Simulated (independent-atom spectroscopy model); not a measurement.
Model calculation of the refractive index n = 1 − δ + i β from Henke atomic scattering factors, independent atoms; the tables cover 30 eV to 30 keV.

The intended calculation: YPt₃, density 16.53 g/cm³, photon energy 5414.7 eV.

Question: This was typed. What does the program do?

```yaml
formula: Y3Pt
density: 16.53   # g/cm3
photon_energy: 5414.7   # eV
```

Answer: It runs and returns δ = 9.716e-05, β = 1.296e-05. The atom counts were typed in reverse order, Y₃Pt for YPt₃. The sound input gives δ = 9.116e-05 and β = 1.531e-05.
